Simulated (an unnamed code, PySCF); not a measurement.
Problem. Find candidates with dipole moment 1.1 to 1.6 D (r2SCAN/def2-TZVPD, PySCF); atomisation energy 480 to 640 kcal/mol (CCSD(T)/CBS(cc-pVQZ,cc-pV5Z) + [CCSDT(Q) - CCSD(T)]/cc-pVDZ + core + X2C, the unnamed code); mean static polarisability 24 to 33 bohr³ (r2SCAN/def2-TZVPD, PySCF).

Solution. One answer among several that fit: 

| substance | dipole moment | atomisation energy | mean static polarisability | conditions |
|---|---|---|---|---|
| C2H3F (SMILES C=CF) | 1.33 D | 573.9 kcal/mol | 28.0 bohr³ | gas phase, geometry B3LYP-D3(BJ)/def2-TZVP; electronic, to ground-state atoms. No spin-orbit coupling |
| CH5N (SMILES CN) | 1.27 D | 582.4 kcal/mol | 26.0 bohr³ | gas phase, geometry B3LYP-D3(BJ)/def2-TZVP; electronic, to ground-state atoms. No spin-orbit coupling |

Stability and synthesis are not judged here.
